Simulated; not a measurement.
An input:

Input:
```yaml
crystal:
  lattice:
    - [3.0309280147, 0.0, 0.0]
    - [-1.5154640073, 2.6248606578, 0.0]
    - [0.0, 0.0, 35.0]
  periodic: [true, true, false]
  atoms:
    - { symbol: O, position: [0.6666666667, 0.3333333333, 0.43637626] }
    - { symbol: Ga, position: [0.0, 0.0, 0.4557048884] }
    - { symbol: O, position: [0.0, 0.0, 0.5064506005] }
    - { symbol: Ga, position: [0.3333333333, 0.6666666667, 0.5434891693] }
    - { symbol: O, position: [0.6666666667, 0.3333333333, 0.56362374] }
kpoints:
  mp_grid: { grid: [12, 12, 1] }
hamiltonian:
  xc: r2scan
  dispersion: d4
  pseudopotentials: { kind: paw }
scf:
  occupations: { method: gaussian, width: 0.01 }
relax:
  f_tol: 0.002
  max_steps: 80
  cell: { stress_2d_tol: 0.01 }
output:
  eigenvalues: true
```

### Question
How many symmetry operations and irreducible k-points will the run report?

### Answer
6 operations, 19 of 144 k-points.

### Question
With a cutoff of 500 eV, how many plane waves at Γ?

### Answer
7195.

It took about 50 core-seconds (a rough figure) on shared server cores.

Space group P3m1 (polar In2Se3 (zinc-blende-like)-type). The layer was typed in or built on a layer type; whether it exists free-standing was not checked. The r²SCAN+D4 relaxation kept the symmetry of its start; its stability against distortions is not shown here.

Potentials: the later of the program's two PAW sets.

The program is a plane-wave DFT code.
